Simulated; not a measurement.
# SrH₁₂Br₂O₆: field gradients at two levels of theory

Cell: an entry of the Crystallography Open Database (COD) whose atoms were relaxed with PBE, the cell held.

Space group P321 (No. 150); a = 8.2040, c = 4.1590 Å, γ = 120.00°.

| site | Wyckoff | site symmetry | x | y | z |
| --- | --- | --- | --- | --- | --- |
| Sr | 1a | 32. | 0.0000 | 0.0000 | 0.0000 |
| H2 | 6g | 1 | 0.0959 | 0.4332 | 0.9056 |
| H8 | 6g | 1 | 0.3447 | 0.2356 | 0.5136 |
| Br | 2d | 3.. | 0.3333 | 0.6667 | 0.5847 |
| O16 | 3f | .2. | 0.7839 | 0.0000 | 0.5000 |
| O19 | 3e | .2. | 0.3132 | 0.0000 | 0.0000 |

One atom of each set is listed.

First run. The numbers come from a DFT calculation (PBE, plane waves and PAW, scalar-relativistic, 420 eV cutoff, Γ-centred 3×3×5 k-points, Fermi–Dirac smearing 0.02 eV).

| site | V_zz (10²¹ V/m²) | η |
| --- | --- | --- |
| Sr | 0.92 | 0.00 |
| H2 | 3.64 | 0.14 |
| H8 | 3.55 | 0.11 |
| Br | -6.89 | 0.00 |
| O16 | -13.55 | 0.78 |
| O19 | -14.95 | 0.72 |

Second run. The same atoms and settings, except that the functional is LDA.

Question: What does the second run give?

Answer: 

```csv
site,V_zz,η,change of V_zz
Sr,0.93,0.00,+0.01
H2,3.70,0.13,+0.06
H8,3.62,0.10,+0.07
Br,-6.84,0.00,+0.05
O16,-12.65,0.79,+0.90
O19,-13.99,0.73,+0.96
```

The largest change of V_zz is on O19, from -14.95 to -13.99. In per cent, |V_zz| changes by +2 on Sr, +2 on H, -1 on Br, -7 to -6 on O (all sites that start above 0.5).

Without spin–orbit coupling (the program notes it for Sr) the gradients can shift by some per cent, and by up to a factor of two, as the program warns. The lattice is static: at room temperature water may turn and average the couplings of its hydrogen. The entry's hydrogen positions were far off; the other atoms hardly move on relaxation.
For the second run: The largest force is 0.4 eV/Å, so the atoms aren't at the calculated equilibrium and relaxing them would move these values.

Timing: of two timed runs behind this (inputs of 21 atoms), the shorter took 22 s of wall time and the longer 1.7 min, on 2 threads of Intel Xeon at 2.5 GHz (Skylake/Cascade Lake). Launch command: `dft run input.yaml --threads 2 --pin off --max-ram 5120MiB --backend cpu --events-out ev --progress --plain --runs-dir out`. The hosts were shared, and the program was a development build.
